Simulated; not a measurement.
## From formation energies to a reaction energy: Si6Mo

Theory: DFT PBE, scalar-relativistic, plane waves, PAW. Settings: cutoff 420 eV, Γ-centred meshes spaced at most about 0.3 Å⁻¹, and about 0.25 Å⁻¹ or finer for metals (2π included), Gaussian smearing. No spin polarisation.

Formation energies are uncorrected and refer to the elements' standard structures at the same level.

Temperature and zero-point effects are left out.

A trial structure of Si6Mo (reached from: random cell; relaxed: space group Fm-3m (No. 225), a = 8.363 Å) has a formation energy of 0.277 eV/atom. It holds Si–Si units of three or more atoms (shortest 2.46 Å). At its composition the lowest mixture among the elements and 5 reference phases computed alike (others may be missing) consists of these:

| phase | source | ΔE_f (eV/atom) |
| --- | --- | --- |
| Si (solid) | element | -0.001 |
| Si2Mo (I4/mmm) | COD | -0.494 |

The lowest database cell of Si (-0.001) lies slightly below the reference, hence the non-zero entry.

Task: Write the balanced decomposition and find its energy per atom, per formula unit and per mole of formula units.

Result: Balancing Si and Mo gives Si6Mo → 4 Si + Si2Mo. The left side holds 7 atoms, and the products take 4/7 (Si) and 3/7 (Si2Mo) of them. The mixture therefore lies at 4/7 × (-0.001) + 3/7 × (-0.494) = -0.212 eV/atom. The reaction energy is -0.212 − (0.277) = -0.489 eV/atom. Times 7 atoms that is -3.423 eV per Si6Mo, and times 96.485 it is -330 kJ per mole of Si6Mo. Decomposition is downhill, so the trial structure is unstable against this mixture.
